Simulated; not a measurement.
Input file for the unnamed code:

Unnamed-code input:
```yaml
crystal:
  lattice:
    - [5.0226406808, 0.0, 0.0]
    - [0.0, 5.5882330694, 0.0]
    - [0.0, 0.0, 6.8782784994]
  atoms:
    - { symbol: B, position: [0.6527472622, 0.9078247924, 0.2900237233] }
    - { symbol: B, position: [0.3472527378, 0.0921752076, 0.7099762767] }
    - { symbol: B, position: [0.3472527378, 0.0921752076, 0.2900237233] }
    - { symbol: B, position: [0.6527472622, 0.9078247924, 0.7099762767] }
    - { symbol: B, position: [0.1527472622, 0.5921752076, 0.2099762767] }
    - { symbol: B, position: [0.8472527378, 0.4078247924, 0.7900237233] }
    - { symbol: B, position: [0.8472527378, 0.4078247924, 0.2099762767] }
    - { symbol: B, position: [0.1527472622, 0.5921752076, 0.7900237233] }
    - { symbol: B, position: [0.1481815732, 0.7715448512, 0.0] }
    - { symbol: B, position: [0.8518184268, 0.2284551488, 0.0] }
    - { symbol: B, position: [0.6481815732, 0.7284551488, 0.5] }
    - { symbol: B, position: [0.3518184268, 0.2715448512, 0.5] }
    - { symbol: B, position: [0.8355126179, 0.991556393, 0.5] }
    - { symbol: B, position: [0.1644873821, 0.008443607, 0.5] }
    - { symbol: B, position: [0.3355126179, 0.508443607, 0.0] }
    - { symbol: B, position: [0.6644873821, 0.491556393, 0.0] }
    - { symbol: B, position: [0.3398239564, 0.781265917, 0.3740991303] }
    - { symbol: B, position: [0.6601760436, 0.218734083, 0.6259008697] }
    - { symbol: B, position: [0.6601760436, 0.218734083, 0.3740991303] }
    - { symbol: B, position: [0.3398239564, 0.781265917, 0.6259008697] }
    - { symbol: B, position: [0.8398239564, 0.718734083, 0.1259008697] }
    - { symbol: B, position: [0.1601760436, 0.281265917, 0.8740991303] }
    - { symbol: B, position: [0.1601760436, 0.281265917, 0.1259008697] }
    - { symbol: B, position: [0.8398239564, 0.718734083, 0.8740991303] }
    - { symbol: B, position: [0.1705950001, 0.5223372458, 0.5] }
    - { symbol: B, position: [0.8294049999, 0.4776627542, 0.5] }
    - { symbol: B, position: [0.6705950001, 0.9776627542, 0.0] }
    - { symbol: B, position: [0.3294049999, 0.0223372458, 0.0] }
kpoints:
  mp_grid: { grid: [6, 5, 4] }
  band_path:
    path:
      - [[0.0, 0.0, 0.0], [0.5, 0.0, 0.0], [0.5, 0.5, 0.0], [0.0, 0.5, 0.0], [0.0, 0.0, 0.0], [0.0, 0.0, 0.5], [0.5, 0.0, 0.5], [0.5, 0.5, 0.5], [0.0, 0.5, 0.5], [0.0, 0.0, 0.5]]  # Γ-X-S-Y-Γ-Z-U-R-T-Z
      - [[0.5, 0.0, 0.0], [0.5, 0.0, 0.5]]  # X-U
      - [[0.0, 0.5, 0.0], [0.0, 0.5, 0.5]]  # Y-T
      - [[0.5, 0.5, 0.0], [0.5, 0.5, 0.5]]  # S-R
      - [VBM, CBM]
    npoints: 5
basis: { xc_grid: 2 }
hamiltonian:
  xc: pbesol
  pseudopotentials: { kind: paw }
scf:
  n_extra_bands: 40
  convergence: { dr2_threshold: 0.0000000001 }
  occupations: { method: fixed }
checkpoint: { write: static.run }
output:
  forces: true
  stress: true
  eigenvalues: true
  cutoff_correction: 700 eV
  dos:
    e_range: [-15.0, 12.0]
    de: 0.05
    nscf_kmesh: { grid: [9, 8, 6] }
    projected: { site_lists: { cell: [B] } }
```

Output (shortened):

```
Pseudopotentials: kind: paw
Pseudopotential: B, paw, valence charge 3
Functional definition: PBEsol
Crystal: 28 atoms, lattice volume = 193.057 Å³
Basis set: ecut = 420 eV, 3809 PW (Γ), exchange–correlation on 72×80×96 points (8 copies of the dense FFT grid, shifted against one another)
Bands: 82, of which v1, the nominal top of the filled ones, is band 42 counted from 1 (41 counted from 0)
Symmetry: 8 space group operations
Space group: Pnnm (ITA 58), of the structure as read, at distance tolerance 5.8e-5 Å
k-points: 36 of 120
PAW frozen core: B, regenerated for the run's functional, and the local potential with it
Initial wavefunctions: pseudopotential atomic-orbital guess
Eigensolver: davidson
Functional: x = pbesol(κ = 0.804, μ = 0.12345679012345678), c = pbesol(β = 0.046)
SCF iter   1: F=—  HF=-4274.117273 eV  |F-HF|=—  |Δ(HF+E_count)|=         —  Δρ=6.39e-3  dr2=7.53e-2  ethr=1.77e-3  ⟨swp⟩=4.9  Hψ=10746  notcnv=0  defer=1364
all-band conjugate gradients solve this SCF's bands
preconditioner: auto → Resta (q_TF=auto, 2.375 Å⁻¹)
SCF iter   2: F=—  HF=-4274.099590 eV  |F-HF|=—  |Δ(HF+E_count)|=   1.77e-2  Δρ=3.46e-3  dr2=1.99e-2  ethr=8.97e-5  ⟨swp⟩=2.0  Hψ=3523  notcnv=0  defer=1367
SCF iter   3: F=—  HF=-4274.093455 eV  |F-HF|=—  |Δ(HF+E_count)|=   6.13e-3  Δρ=3.47e-4  dr2=2.58e-4  ethr=2.37e-5  ⟨swp⟩=2.1  Hψ=3040  notcnv=0  defer=1368
SCF iter   4: F=—  HF=-4274.093427 eV  |F-HF|=—  |Δ(HF+E_count)|=   2.83e-5  Δρ=9.73e-5  dr2=1.68e-5  ethr=3.07e-7  ⟨swp⟩=2.2  Hψ=3173  notcnv=0  defer=1336
SCF iter   5: F=—  HF=-4274.093493 eV  |F-HF|=—  |Δ(HF+E_count)|=   6.63e-5  Δρ=1.51e-5  dr2=5.23e-7  ethr=2.00e-8  ⟨swp⟩=2.9  Hψ=3185  notcnv=0  defer=1309
SCF iter   6: F=—  HF=-4274.093494 eV  |F-HF|=—  |Δ(HF+E_count)|=   6.77e-7  Δρ=3.77e-6  dr2=2.18e-8  ethr=6.23e-10  ⟨swp⟩=2.0  Hψ=2936  notcnv=0  defer=1279
SCF iter   7: F=—  HF=-4274.093494 eV  |F-HF|=—  |Δ(HF+E_count)|=   9.84e-9  Δρ=6.36e-7  dr2=7.06e-10  ethr=2.59e-11  ⟨swp⟩=2.0  Hψ=3021  notcnv=0  defer=1279
SCF iter   8: F=-4274.093494 eV  HF=-4274.093494 eV  |F-HF|=7.28e-12  |Δ(HF+E_count)|=  4.58e-10  Δρ=1.22e-7  dr2=4.19e-11  ethr=1.00e-12  ⟨swp⟩=11.8  Hψ=18560  notcnv=0
SCF 1 converged in 8 iterations: F = -4274.093494 eV  dr2 = 4.19e-11
NSCF: frozen V_eff on 64 k-points
NSCF: frozen V_eff on 64 k-points
NSCF: frozen V_eff on 64 k-points
NSCF: frozen V_eff on 64 k-points
NSCF: frozen V_eff on 32 k-points
NSCF: frozen V_eff on 25 k-points
NSCF: frozen V_eff on 27 k-points
NSCF: frozen V_eff on 24 k-points
NSCF: frozen V_eff on 11 k-points
NSCF: frozen V_eff on 34 k-points
NSCF: frozen V_eff on 22 k-points
NSCF: frozen V_eff on 22 k-points
NSCF: frozen V_eff on 5 k-points
NSCF: frozen V_eff on 17 k-points
NSCF: frozen V_eff on 7 k-points
NSCF: frozen V_eff on 17 k-points
NSCF: frozen V_eff on 5 k-points
NSCF: frozen V_eff on 6 k-points
NSCF: frozen V_eff on 2 k-points
NSCF: frozen V_eff on 70 k-points
NSCF: frozen V_eff on 100 k-points
SCF converged after 8 iterations
Free energy (F): -4274.093494 eV
Harris-Foulkes:  -4274.093494 eV  (|F-HF|=7.28e-12)
Internal energy: -4274.093494 eV  (E = F + TS)
E sigma→0 (E₀):  -4274.093494 eV
Estimated correction to a cutoff of 700 eV: -0.045228 eV
Fermi energy:    9.468197 eV
--- Per-component energies (eV) ---
  E_band       = 267.870558
  E_kinetic    = 1397.077487
  E_local      = -649.876077  (includes V_loc(G=0)·N_el)
  E_nonlocal   = 319.262697
  E_hartree    = 178.797904
  E_xc         = -906.033974
  E_vxc        = -1080.268626  (∫ρ·V_xc dr)
  E_paw        = -2113.554485  (= ΣΔE_a)
  E_vpaw       = -75.920701  (= ΣTr[D̂ρ^β])
  E_aug_tail   = -0.000087  (compensation charges beyond the density's cutoff)
  E_ewald      = -2500.178865
  E_core_change = 0.411906  (= ΣΔE_core)
  E_smearing   =  0.000000  (= −TS)
  E_closure    =  0.000000  (closes the sum)
  Σ components = -4274.093494   (vs F -4274.093494, Δ=0.00e0)
  [band-id]    e_kinetic+e_local+e_nonlocal+2·e_hartree+e_vxc+e_vpaw+e_augmentation_tail = 267.870501   (vs E_band 267.870558, Δ=-5.62e-5)
--- Forces (eV/Å), atoms counted from 1 ---
  atom   1  B     -0.00003500     0.00008835    -0.00028229
  atom   2  B      0.00003500    -0.00008835     0.00028229
  atom   3  B      0.00003500    -0.00008835    -0.00028229
  atom   4  B     -0.00003500     0.00008835     0.00028229
  atom   5  B     -0.00003500    -0.00008835     0.00028229
  atom   6  B      0.00003500     0.00008835    -0.00028229
  atom   7  B      0.00003500     0.00008835     0.00028229
  atom   8  B     -0.00003500    -0.00008835    -0.00028229
  atom   9  B     -0.00049543    -0.00001976     0.00000000
  atom  10  B      0.00049543     0.00001976     0.00000000
  atom  11  B     -0.00049543     0.00001976     0.00000000
  atom  12  B      0.00049543    -0.00001976     0.00000000
  atom  13  B     -0.00163368     0.00031221     0.00000000
  atom  14  B      0.00163368    -0.00031221     0.00000000
  atom  15  B     -0.00163368    -0.00031221     0.00000000
  atom  16  B      0.00163368     0.00031221     0.00000000
  atom  17  B     -0.00010986     0.00053593     0.00034112
  atom  18  B      0.00010986    -0.00053593    -0.00034112
  atom  19  B      0.00010986    -0.00053593     0.00034112
  atom  20  B     -0.00010986     0.00053593    -0.00034112
  atom  21  B     -0.00010986    -0.00053593    -0.00034112
  atom  22  B      0.00010986     0.00053593     0.00034112
  atom  23  B      0.00010986     0.00053593    -0.00034112
  atom  24  B     -0.00010986    -0.00053593     0.00034112
  atom  25  B     -0.00026865    -0.00042481     0.00000000
  atom  26  B      0.00026865     0.00042481     0.00000000
  atom  27  B     -0.00026865     0.00042481     0.00000000
  atom  28  B      0.00026865    -0.00042481     0.00000000
  max |Σ_I F_I| component: 1.08e-17 eV/Å
--- Stress (GPa, compression-positive) ---
        0.009733       0.000000       0.000000
        0.000000      -0.006279       0.000000
        0.000000       0.000000       0.003186
  P = ⅓ Tr σ = 0.0022 GPa (0.022 kbar)
  The stress holds the Pulay correction. Without it, at fixed plane waves, as pw.x and ABINIT print it: P = -0.3566 GPa
  The stress includes an estimate of the error left by incomplete SCF convergence (largest component 0.0000 GPa).
--- Band table (eV; the first three rows and the last of 36) ---
  k-point 0: bands = ["-6.5836", "-5.4197", "-3.1733", "-2.7973", "-2.3348", "-2.1745", "-1.3382", "-0.9658", "-0.9302", "-0.8066", "0.2529", "0.9168", "1.3003", "1.6040", "1.6266", "2.1542", "2.2861", "2.8934", "3.3347", "3.3565", "3.6944", "4.0844", "4.1634", "4.3288", "4.4504", "4.4547", "4.8314", "5.3124", "5.4359", "6.0802", "6.3346", "6.4307", "6.5558", "7.0524", "7.3869", "7.6393", "7.8687", "8.0935", "8.4676", "8.9025", "9.1361", "9.4682", "11.8326", "12.3024", "12.6626", "13.3466", "13.3561", "13.4369", "13.6042", "13.8718", "14.0778", "14.4132", "14.6283", "15.7284", "15.8240", "16.0248", "16.3566", "16.3705", "16.4964", "16.8976", "17.1039", "17.3807", "17.6597", "18.2900", "18.2983", "18.3562", "18.4179", "18.4779", "18.5848", "18.8651", "19.2459", "19.7258", "19.7448", "19.9633", "20.0751", "20.1424", "20.2253", "20.3158", "20.6020", "21.0966", "21.5910", "21.7094"]
  k-point 1: bands = ["-6.4630", "-5.6720", "-3.0375", "-2.6935", "-2.3078", "-1.8782", "-1.6514", "-1.5249", "-1.1723", "0.1585", "0.4056", "1.2459", "1.3436", "1.5248", "1.6665", "1.7304", "2.5490", "2.5736", "2.7738", "3.2777", "3.5182", "3.5625", "3.6254", "4.5787", "4.7286", "4.8599", "5.2660", "5.3046", "5.3855", "5.9668", "6.3771", "6.8518", "6.9002", "7.2372", "7.3316", "7.3787", "7.8256", "7.9575", "8.3344", "8.9858", "9.3206", "9.4541", "12.0979", "12.1188", "12.3581", "12.8228", "12.8957", "13.6358", "13.8225", "14.0522", "14.3651", "14.9697", "15.0445", "15.4943", "15.6292", "15.7884", "16.5095", "16.7186", "16.8755", "16.9280", "17.1008", "17.2480", "17.5835", "17.7319", "17.8775", "18.5248", "18.5410", "18.5755", "18.6187", "18.9632", "19.2101", "19.3048", "19.4594", "20.1294", "20.1313", "20.2289", "20.4830", "20.4888", "20.6446", "20.7295", "20.9423", "21.5296"]
  k-point 2: bands = ["-6.1241", "-6.1241", "-2.6041", "-2.6041", "-2.4395", "-2.4395", "-1.5323", "-1.5323", "-0.4860", "-0.4860", "0.8638", "0.8638", "1.9257", "1.9257", "1.9846", "1.9846", "2.2297", "2.2297", "2.3051", "2.3051", "3.5548", "3.5548", "3.9568", "3.9568", "4.5662", "4.5662", "5.6831", "5.6831", "6.0729", "6.0729", "6.2996", "6.2996", "7.1621", "7.1621", "7.6975", "7.6975", "7.7532", "7.7532", "8.8002", "8.8002", "9.2833", "9.2833", "11.3825", "11.3825", "13.3148", "13.3148", "13.4309", "13.4309", "14.1386", "14.1386", "14.3377", "14.3377", "15.1560", "15.1560", "15.7723", "15.7723", "16.0881", "16.0881", "17.0795", "17.0795", "17.6373", "17.6373", "17.9079", "17.9079", "18.3932", "18.3932", "18.5254", "18.5254", "18.7805", "18.7805", "19.2517", "19.2517", "19.4760", "19.4760", "19.9423", "19.9423", "20.0212", "20.0212", "20.7869", "20.7869", "21.1389", "21.1389"]
  k-point 35: bands = ["-5.5591", "-5.5591", "-3.3848", "-3.3848", "-2.9717", "-2.9717", "-2.4820", "-2.4820", "0.2096", "0.2096", "1.1857", "1.1857", "1.8318", "1.8318", "2.0312", "2.0312", "2.6736", "2.6736", "3.3668", "3.3668", "4.1295", "4.1295", "4.2894", "4.2894", "5.2752", "5.2752", "5.9151", "5.9151", "6.0508", "6.0508", "6.3310", "6.3310", "6.6177", "6.6177", "6.8498", "6.8498", "7.7466", "7.7466", "8.4474", "8.4474", "9.0222", "9.0222", "11.2159", "11.2159", "12.4932", "12.4932", "12.6383", "12.6383", "13.2353", "13.2353", "14.2966", "14.2966", "14.6006", "14.6006", "15.6668", "15.6668", "16.2628", "16.2628", "16.4538", "16.4538", "17.1545", "17.1545", "17.3101", "17.3101", "18.1406", "18.1406", "18.7374", "18.7374", "19.2585", "19.2585", "19.3695", "19.3695", "19.8818", "19.8818", "20.6606", "20.6606", "21.0238", "21.0238", "21.2348", "21.2348", "22.1943", "22.1943"]
  band table: 82 of 82 bands, residual norms ≤ 1.0e-3 eV
```

Cost: about 5 core-minutes (a rough figure) on shared cores.

The first step of the workflow began from a Materials Project structure, measured or hypothetical; the Crystallography Open Database copy checked does not list it. It is not the phase usual at ambient conditions (space group No. 166). The PBEsol relaxation kept the symmetry of its start; its stability against distortions is not shown here.

Potentials: the later of the program's two PAW sets.

The unnamed code is a plane-wave DFT program.
